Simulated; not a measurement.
CdPt: what symmetry allows forces and stress to be

```yaml
crystal:
  lattice:
    - [2.98546, 0.00000, 0.00000]
    - [0.00000, 2.98546, 0.00000]
    - [0.00000, 0.00000, 3.84605]
  atoms:
    - { symbol: Cd, position: [0.00000, 0.00000, 0.00000] }
    - { symbol: Pt, position: [0.50000, 0.50000, 0.52340] }
```

All numbers below come from DFT PBEsol, scalar-relativistic, plane waves, PAW.

Settings: cutoff 420 eV, Γ-centred mesh 12×12×10 on the computed 2-atom cell, Gaussian smearing of 0.10 eV; no spin polarisation.

This distorted cell has space group P4mm, with 8 operations.

Problem. Without a calculation: in which directions can each atom feel a force?

Solution. A force must be left unchanged by every operation that keeps its atom in place, so it lies in the space that those operations leave fixed. Atoms that the group maps onto each other feel forces of one size.
| atom | site symmetry | operations at the site | equivalent to atom | allowed force (Cartesian) |
| --- | --- | --- | --- | --- |
| Cd1 | 4mm | 8 | 1 | along (0.00, 0.00, 1.00) |
| Pt2 | 4mm | 8 | 2 | along (0.00, 0.00, 1.00) |

That leaves 2 independent force components of 6, tied by 1 condition that the forces sum to zero, so 1 remains. A relaxation in this cell that keeps the symmetry moves the atoms in these directions alone.

Problem. And the stress tensor?

Solution. It must be invariant under the point group, which leaves 2 independent components: yz, xz, xy vanish; xx = yy.

Problem. Do the computed values obey this?

Solution. Yes. Forces (eV/Å):
```
Cd1  0.000  0.000  0.623
Pt2  0.000  0.000 -0.623
```

Stress (GPa, compression positive, xx yy zz yz xz xy): -4.18 -4.18 -3.70 0.00 0.00 0.00. The program imposes the same operations on density, forces and stress, so this confirms the analysis and is no independent test of the calculation.

Spin–orbit coupling is left out, which can shift energies with elements as heavy as these.

The PBEsol single point behind this (2 atoms in its input) took 28 s (wall time) on one thread (processor not recorded). Launch command: `dft run input.yaml --threads 1 --pin off --max-ram 1331MiB --backend cpu --events-out ev --progress --plain --runs-dir out`. The program was a development build.
